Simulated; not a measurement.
SiB$_{2}$W$_{2}$:
```
CELL_PARAMETERS angstrom
      3.12474     0.00000     0.00000
     -1.56237     2.70610     0.00000
      0.00000     0.00000     6.59732
ATOMIC_POSITIONS crystal
  W  0.33333 0.66667 0.72736
  W  0.33333 0.66667 0.27264
  Si 0.00000 0.00000 0.00000
  B  0.00000 0.00000 0.50000
  B  0.66667 0.33333 0.50000
```

Relaxed with r²SCAN.

Q: Give the Bader charges and basin volumes of the independent atoms, r²SCAN in a plane-wave PAW code.

A: 

```csv
atom,Bader charge (e),Bader volume (Å³)
W1,+0.72,13.7
Si3,-0.27,14.0
B4,-0.59,7.1
B5,-0.58,7.2
```

Space group P-6m2. The start of the workflow was typed in or built on a structure type; neither database checked (COD, Materials Project) lists it. Its standing as an ambient phase is unchecked. The r²SCAN relaxation kept the symmetry of its start; its stability against distortions is not shown here. The run is not spin-polarised. Scalar-relativistic: spin–orbit coupling is off unless named, which matters more the heavier the elements.

Potentials: the earlier of the program's two PAW sets. The files were generated under PBE; for other functionals the program regenerates the frozen cores, and for LDA and PBEsol the local potential too.
